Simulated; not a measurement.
ZnSe:
```xyz
8
Lattice="6.5087 0.0000 0.0000 0.0000 4.1234 0.0000 0.0000 0.0000 6.9250" Properties=species:S:1:pos:R:3 pbc="T T T"
Zn     0.9159     1.0309     6.1579
Zn     2.3385     3.0926     2.6953
Zn     5.5929     3.0926     0.7672
Zn     4.1703     1.0309     4.2297
Se     4.9397     1.0309     6.5183
Se     4.8234     3.0926     3.0558
Se     1.5691     3.0926     0.4067
Se     1.6853     1.0309     3.8692
```

Relaxed with r²SCAN+D4.

Problem. Give charges and volumes of the independent atoms from Bader basins, with the unnamed program at the r²SCAN+D4 level (PAW).

Solution. 

```json
[
 {"atom": "Zn1", "Bader charge (e)": "+0.85", "Bader volume (Å³)": "14.4"},
 {"atom": "Se5", "Bader charge (e)": "-0.85", "Bader volume (Å³)": "32.1"}
]
```

Space group Pnma. The start of the workflow was typed in or built on a structure type; neither database checked (COD, Materials Project) lists it. It is not the phase usual at ambient conditions (space group No. 216). The r²SCAN+D4 relaxation kept the symmetry of its start; whether a distortion lowers the energy is not shown.

Potentials: the later of the program's two PAW sets.
